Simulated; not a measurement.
Sr3SbN:
```yaml
crystal:
  lattice:
    - [5.18568, 0.00000, 0.00000]
    - [0.00000, 5.18568, 0.00000]
    - [0.00000, 0.00000, 5.18568]
  atoms:
    - { symbol: Sr, position: [0.00000, 0.50000, 0.50000] }
    - { symbol: Sr, position: [0.50000, 0.00000, 0.50000] }
    - { symbol: Sr, position: [0.50000, 0.50000, 0.00000] }
    - { symbol: Sb, position: [0.00000, 0.00000, 0.00000] }
    - { symbol: N, position: [0.50000, 0.50000, 0.50000] }
```

Relaxed with r²SCAN (plane waves, PAW). Indices refer to the conventional cell of Pm-3m, a = b = c = 5.186 Å, α = β = γ = 90.00°.

Task: Simulate the powder diffraction pattern (Cu Kα, λ = 1.54184 Å; lines above 1 %) up to 2θ = 90°.

Result: Simulated powder pattern, Cu Kα, λ = 1.54184 Å (kinematic, ideal powder, no thermal factors, no anomalous dispersion; the 30 strongest lines at most, above 1 %, up to 2θ = 90°):

| 2θ (°) | d (Å) | I/Imax (%) | hkl |
|---|---|---|---|
| 24.27 | 3.667 | 4.2 | (110) |
| 29.84 | 2.994 | 100 | (111) |
| 34.59 | 2.593 | 59 | (200) |
| 42.71 | 2.117 | 1.6 | (211) |
| 49.73 | 1.833 | 41 | (220) |
| 59.08 | 1.564 | 43 | (311) |
| 61.99 | 1.497 | 14 | (222) |
| 72.98 | 1.296 | 6.3 | (400) |
| 80.78 | 1.190 | 18 | (331) |
| 83.34 | 1.160 | 18 | (420) |

The workflow started from a Materials Project entry (that database holds measured and hypothetical structures alike); the Crystallography Open Database copy checked does not list it. Whether it is the stable phase at ambient conditions was not checked. Symmetry was held in the r²SCAN relaxation; its stability against distortions is not shown here. Scalar-relativistic: spin–orbit coupling is off unless named, which matters more the heavier the elements.

Potentials: the later of the program's two PAW sets.
